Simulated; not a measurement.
SiOs (CsCl type), relaxed with r²SCAN (plane waves, PAW): a = b = c = 2.935 Å, α = β = γ = 90.00°.

| Property | Result |
|---|---|
| ΔH_f (eV/atom) | -0.35 |
| B₀ by P(V) fit (GPa) | 316 |

Question: The same phase is relaxed and computed with LDA in the same code. What are the cell and these values now?

Answer: a = b = c = 2.919 Å, α = β = γ = 90.00°.

- ΔH_f (eV/atom) = -0.40
- B₀ by P(V) fit (GPa) = 318

Standing as an ambient phase not checked: SiOs, CsCl type. All cells were relaxed under the symmetry of their starts (and spin orders); stability against distortions was not tested throughout. Rows with no word on spin ran without spin polarisation. Scalar-relativistic: spin–orbit coupling is off unless named, which matters more the heavier the elements.

Potentials: the later of the program's two PAW sets.

The program is a plane-wave DFT code.

Formation energies count from the lowest solids of the elements computed at the same level, not from gases.
